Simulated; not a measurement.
Here is the system:

Relaxed CaF2 (fluorite):

```xyz
3
Lattice="0.0000 2.7102 2.7102 2.7102 0.0000 2.7102 2.7102 2.7102 0.0000" Properties=species:S:1:pos:R:3 pbc="T T T"
Ca     0.0000     0.0000     0.0000
F      4.0653     4.0653     4.0653
F      1.3551     1.3551     1.3551
```

The atoms are displaced by Q × the pattern below (from a DFPT mode at Γ, largest move 1; Q in Å), at fixed cell. It is one choice among 3 degenerate patterns.

```
atom      x      y       z
----  -----  -----  ------
F2    0.000  0.000   1.000
F3    0.000  0.000  -1.000
```

Atoms not listed stay in place.

These are PBEsol (plane waves to 420 eV, PAW, scalar-relativistic) values and carry that method's errors. k mesh 9×9×9 (Γ-centred), Fermi-Dirac smearing 0.05 eV. E stands for the smeared free energy. CaF2 was relaxed with its symmetry unable to fall. The relaxation of CaF2 began in Pca2_1 and ended in this group. The zero of ΔE is the undisplaced structure.

The scan covers Q from -0.100 to 0.100 Å in 13 points.

Task: Which space group does the distorted structure have?

Result: Immm (No. 71), lowered from Fm-3m.

Task: Is the energy the same for equal positive and negative displacements?

Result: Even: the same for both signs.

Task: Is this a single well or a double well?

Result: A single well with its minimum at or next to zero displacement.

Task: What is the energy change at Q = 0.100 Å?

Result: 72.7 meV/cell.

Task: What harmonic wavenumber does the curvature at Q = 0 give?

Result: 319 cm⁻¹.

(For displaced atoms, the force is minus the slope of the energy, and its curvature is a force constant, which sets phonon frequencies.)
